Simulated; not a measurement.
For a tunnel junction or a leaky gate film, the slowest evanescent state at the electrodes' Fermi level sets the resistance.

The yardstick is monoclinic HfO2. The Fermi level is put at mid-gap. Of the planes computed for each crystal, the one with the slowest decay is listed. Wanted: the thickness for 6 decades of attenuation, and how many decades a 1.5 nm film gains over the reference.

Methods, by column: plane, in the cell as filed, gap, decay constant k, slowest state: r²SCAN, complex band structure, on cells taken as filed or relaxed beforehand.

Not checked to be the ambient phase: Cs2NaAlF6 (R-3m, hR20). No claim is made that these are known or stable phases: GaAlN2 (P3m1, hP4). Cells under pressure at the level used (negative: too large): sapphire −7 GPa, Cs2NaAlF6 (R-3m, hR20) −3 GPa, monoclinic HfO2 4 GPa. Spin–orbit coupling is left out unless named; it moves the gap of monoclinic HfO2, GaAlN2 (P3m1, hP4) by under 0.05 eV; no shift is given for Cs2NaAlF6 (R-3m, hR20).

Definitions used: decades per nm = 2k × 10 Å/ln 10 = 8.686 k; thickness = 6/(decades per nm); extra decades of a 1.5 nm film = 1.5 × (row − reference).

| crystal | plane, in the cell as filed | gap on the mesh (eV) | k at mid-gap (1/Å) | planes computed | slowest state | decades per nm | thickness (nm) | decades beyond the reference |
|---|---|---|---|---|---|---|---|---|
| sapphire (α-Al2O3) | (001) | 6.77 | 0.391 | 2 | at Γ | ? | ? | ? |
| Cs2NaAlF6 (R-3m, hR20) | (001) | 7.59 | 0.510 | 1 | at Γ | 4.430 | 1.35 | 1.2 |
| monoclinic HfO2, reference | (110) | 4.64 | 0.416 | 1 | at Γ | 3.613 | 1.66 | 0.0 |
| GaAlN2 (P3m1, hP4) | (001) | 3.37 | 0.225 | 1 | at Γ | ? | ? | ? |

**Question.** Complete the blanks.

**Answer.** 
- GaAlN2 (P3m1, hP4): decades per nm: 8.686 × 0.225 = 1.954; thickness: 6/1.954 = 3.07 nm; decades beyond the reference: 1.5 × (1.954 − 3.613) = −2.5.
- sapphire: decades per nm: 8.686 × 0.391 = 3.396; thickness: 6/3.396 = 1.77 nm; decades beyond the reference: 1.5 × (3.396 − 3.613) = −0.3.

Ranking by decades per nm, highest first: Cs2NaAlF6 (R-3m, hR20) (4.430 ± 0.27), monoclinic HfO2 (3.613 ± 0.22) ≈ sapphire (3.396 ± 0.20), GaAlN2 (P3m1, hP4) (1.954 ± 0.12). The ± follows from allowances picked for this note (decay constant k 6 %), carried to first order and added in quadrature; ≈ joins neighbours closer than their two ± added in quadrature. 1 of the 3 others clearly beat the reference on this figure.

The gaps are the functional's own, as a rule smaller than measured ones, and k shrinks with them; planes not computed could decay more slowly; interface matching and symmetry filtering by the electrodes are not included. Where several phases of a formula are at hand, those over 0.1 eV/atom above the lowest were not drawn (by r²SCAN where it compared them, else by the largest value; a layered or molecular lowest phase counts only with a dispersion term); other phases could lie lower still. Crystals of Pb, Bi, Tl or Hg, those whose gap spin–orbit coupling moves by over 0.3 eV, and those of Te, I or Sb with no such test at hand were not drawn. Rows are perfect crystals in the structures named, stable or not; films, defects and interfaces will differ. Rows were sampled with a lean to familiar crystals, related or not, whatever their agreement with measurement; tables with many equal figures were not kept. Limits of the draw: gap over 1 eV, no layered crystals, primitive or conventional cells alone; no unfamiliar magnets, and cubic perovskites only if shown or known to be stable. As a rule kept out of such tables: 4f compounds, open-shell compounds run without a Hubbard term, cells found unstable in the tests at hand, cells close to a higher symmetry, and runs set to a pressure or over 12 % in volume from the crystal's fullest run.
